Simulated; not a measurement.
Input file for the program:

Input:
```yaml
crystal:
  lattice:
    - [0.0, 2.5447021598, 2.5447021598]
    - [2.5447021598, 0.0, 2.5447021598]
    - [2.5447021598, 2.5447021598, 0.0]
  atoms:
    - { symbol: Zr, position: [0.0, 0.0, 0.0] }
    - { symbol: O, position: [0.25, 0.25, 0.25] }
    - { symbol: O, position: [0.75, 0.75, 0.75] }
kpoints:
  mp_grid: { grid: [9, 9, 9] }
hamiltonian:
  xc: r2scan
  pseudopotentials: { kind: paw }
scf:
  occupations: { method: gaussian, width: 0.01 }
relax:
  f_tol: 0.002
  max_steps: 60
  cell: { stress_tol: 0.03 }
output: { eigenvalues: true }
```

Output (shortened):

```
Pseudopotential: Zr, paw, valence charge 12
Pseudopotential: O, paw, valence charge 6
Functional definition: r2SCAN
Crystal: 3 atoms, lattice volume = 32.956 Å³
Basis set: ecut = 500 eV, 869 PW (Γ), exchange–correlation on 108×108×108 points (64 copies of the dense FFT grid, shifted against one another)
Bands: 16, of which v1, the nominal top of the filled ones, is band 12 counted from 1 (11 counted from 0)
Symmetry: 48 space group operations
Space group: Fm-3m (ITA 225), of the structure as read, at distance tolerance 3.2e-5 Å
k-points: 35 of 729
SCF iter   1: F=—  HF=-5337.993631 eV  |F-HF|=—  |Δ(HF+E_count)|=         —  Δρ=1.64e-2  dr2=1.08e-1  dr2_τ=1.94e-1  ethr=1.77e-3  ⟨swp⟩=6.2  Hψ=2785  notcnv=0
preconditioner: auto → none
SCF iter   2: F=—  HF=-5338.065439 eV  |F-HF|=—  |Δ(HF+E_count)|=   7.18e-2  Δρ=1.21e-2  dr2=2.74e-2  dr2_τ=1.03e-2  ethr=4.50e-4  ⟨swp⟩=2.7  Hψ=1285  notcnv=0
SCF iter   3: F=—  HF=-5338.059059 eV  |F-HF|=—  |Δ(HF+E_count)|=   6.38e-3  Δρ=3.32e-3  dr2=1.61e-3  dr2_τ=2.24e-4  ethr=1.14e-4  ⟨swp⟩=2.0  Hψ=939  notcnv=0
SCF iter   4: F=—  HF=-5338.059387 eV  |F-HF|=—  |Δ(HF+E_count)|=   3.27e-4  Δρ=7.96e-4  dr2=8.01e-5  dr2_τ=1.99e-5  ethr=6.71e-6  ⟨swp⟩=2.5  Hψ=985  notcnv=0
SCF iter   5: F=—  HF=-5338.059397 eV  |F-HF|=—  |Δ(HF+E_count)|=   1.03e-5  Δρ=9.23e-5  dr2=6.85e-7  dr2_τ=2.36e-7  ethr=3.34e-7  ⟨swp⟩=2.0  Hψ=779  notcnv=0
SCF iter   6: F=-5338.059398 eV  HF=-5338.059398 eV  |F-HF|=7.49e-9  |Δ(HF+E_count)|=   1.32e-6  Δρ=1.26e-5  dr2=1.44e-8  dr2_τ=9.35e-9  ethr=4.17e-10  ⟨swp⟩=6.0  Hψ=2777  notcnv=0
SCF 1 converged in 6 iterations: F = -5338.059398 eV  dr2 = 1.44e-8
relax step   1: F+E_penalty+E_count = -5338.05939811 eV  Δ(F+E_penalty+E_count) = +0.000e0 eV  max|allowed force component| = 3.084e-18 eV/Å  Δτ_max = 0.0000 Å  P = -0.012 GPa  Ω = 32.956 Å³  (6 SCF iters, dr2 threshold 1.00e-7 eV, accepted)
Crystal: 3 atoms, lattice volume = 32.956 Å³
iter 1 solved again at ethr=2.64e-8 eV; its pass at ethr=3.10e-3 eV (dr2=6.34e-6 eV) is discarded
SCF iter   1: F=—  HF=-5338.059397 eV  |F-HF|=—  |Δ(HF+E_count)|=         —  Δρ=1.24e-5  dr2=1.39e-8  dr2_τ=9.24e-9  ethr=2.64e-8  ⟨swp⟩=3.6  Hψ=4557  notcnv=0
preconditioner: auto → none
SCF iter   2: F=—  HF=-5338.059398 eV  |F-HF|=—  |Δ(HF+E_count)|=   8.43e-7  Δρ=6.07e-6  dr2=3.17e-9  dr2_τ=9.36e-10  ethr=5.79e-11  ⟨swp⟩=2.4  Hψ=990  notcnv=0
SCF iter   3: F=—  HF=-5338.059398 eV  |F-HF|=—  |Δ(HF+E_count)|=   3.75e-9  Δρ=3.41e-6  dr2=3.07e-9  dr2_τ=4.37e-10  ethr=1.32e-11  ⟨swp⟩=2.0  Hψ=834  notcnv=0
SCF iter   4: F=-5338.059398 eV  HF=-5338.059398 eV  |F-HF|=1.00e-11  |Δ(HF+E_count)|=  6.38e-10  Δρ=2.65e-7  dr2=9.17e-12  dr2_τ=4.82e-12  ethr=1.00e-12  ⟨swp⟩=5.1  Hψ=3000  notcnv=0
SCF 2 converged in 4 iterations: F = -5338.059398 eV  dr2 = 9.17e-12
relax step   2: F+E_penalty+E_count = -5338.05939811 eV  Δ(F+E_penalty+E_count) = -1.932e-9 eV  max|allowed force component| = 4.240e-18 eV/Å  Δτ_max = 0.0000 Å  P = -0.012 GPa  Ω = 32.956 Å³  stress off target by 1.17e-2 GPa  SCF on the basis re-selected at …
basis re-selected at this cell: Δ(F+E_penalty+E_count) = -1.932e-9 eV, ΔP =  0.000 GPa vs the last step
the relaxation is at rest under the 48 symmetry operations that the run kept from its start: a minimum is not shown …
SCF converged after 4 iterations
Stability not checked: this state was not tested for a lower state beside it, because too few of the mixer's solves of this state at the end of the SCF gave a …
Free energy (F): -5338.059398 eV
Harris-Foulkes:  -5338.059398 eV  (|F-HF|=1.00e-11)
Internal energy: -5338.059398 eV  (E = F + TS)
E sigma→0 (E₀):  -5338.059398 eV
Fermi energy:    13.760791 eV
--- Per-component energies (eV) ---
  E_band       = -80.381369
  E_kinetic    = 689.418269
  E_local      = -1139.445918  (includes V_loc(G=0)·N_el)
  E_nonlocal   = 169.276466
  E_hartree    = 376.863437
  E_xc         = -305.739085
  E_vxc        = -426.448270  (∫ρ·V_xc dr)
  E_paw        = -3289.491856  (= ΣΔE_a)
  E_vpaw       = -152.707605  (= ΣTr[D̂ρ^β])
  E_aug_tail   = 0.001929  (compensation charges beyond the density's cutoff)
  E_vtau       = 25.796878  (kinetic-family band-sum trace: ∫τ·v_τ [+ j·A + Jᵃ·Aᵃ] dr)
  E_ewald      = -1838.714017
  E_core_change = -0.228623  (= ΣΔE_core)
  E_smearing   =  0.000000  (= −TS)
  E_closure    = 0.000000  (closes the sum)
  Σ components = -5338.059398   (vs F -5338.059398, Δ=0.00e0)
  [band-id]    e_kinetic+e_local+e_nonlocal+2·e_hartree+e_vxc+e_vpaw+e_augmentation_tail+e_vtau = -80.381377   (vs E_band -80.381369, Δ=-7.77e-6)
--- Forces (eV/Å), atoms counted from 1 ---
  atom   1  Zr     0.00000000     0.00000000     0.00000000
  atom   2  O      0.00000000     0.00000000     0.00000000
  atom   3  O      0.00000000     0.00000000     0.00000000
  max |Σ_I F_I| component: 4.63e-18 eV/Å
--- Stress (GPa, compression-positive) ---
       -0.011685       0.000000       0.000000
        0.000000      -0.011685       0.000000
        0.000000       0.000000      -0.011685
  P = ⅓ Tr σ = -0.0117 GPa (-0.117 kbar)
--- Band table (eV; the first three rows and the last of 35) ---
  k-point 0: bands = ["-37.7379", "-14.8270", "-14.8270", "-14.8270", "-7.3536", "-4.8241", "6.5264", "6.5264", "6.5264", "11.2946", "11.2946", "11.2946", "15.7301", "15.7301", "19.0324", "21.8130"]
  k-point 1: bands = ["-37.7322", "-14.9231", "-14.8354", "-14.8354", "-7.1738", "-4.9473", "6.6488", "6.6488", "6.8635", "11.0004", "11.0789", "11.0789", "15.9511", "15.9511", "19.4174", "21.3690"]
  k-point 2: bands = ["-37.7177", "-15.1513", "-14.8566", "-14.8566", "-6.7594", "-5.1959", "6.9651", "6.9651", "7.7025", "10.3642", "10.6465", "10.6465", "16.3306", "16.3306", "19.3847", "21.2308"]
  k-point 34: bands = ["-37.6737", "-15.3816", "-15.2622", "-14.9963", "-5.6591", "-5.5571", "6.9380", "7.3441", "9.1430", "9.5698", "10.5707", "11.4853", "16.6835", "16.9271", "18.6611", "18.8638"]
--- Relaxed structure (1 steps of the walk, 1 accepted, 1 SCFs on fresh bases) ---
  F+E_penalty+E_count = -5338.05939811 eV   max|allowed force component| = 4.240e-18 eV/Å   (the final SCF, on the basis selected at the relaxed cell)
  cell:  # Å, volume = 32.9565 Å³
    - [0.0, 2.5447021598, 2.5447021598]
    - [2.5447021598, 0.0, 2.5447021598]
    - [2.5447021598, 2.5447021598, 0.0]
  atoms:
    - { symbol: Zr, position: [0.0, 0.0, 0.0] }
    - { symbol: O, position: [0.24999999999999997, 0.24999999999999997, 0.24999999999999997] }
    - { symbol: O, position: [0.75, 0.75, 0.75] }
```

Cost: about 6 core-seconds (a rough figure) on shared cores.

This is a known high-temperature phase of the composition, computed here at zero pressure and temperature. The cell was relaxed with r²SCAN under the symmetry of its start; its stability against distortions is not shown here. No spin polarisation was allowed. Scalar-relativistic: spin–orbit coupling is off unless named, which matters more the heavier the elements.

Potentials: the later of the program's two PAW sets.

The program is a plane-wave DFT code.
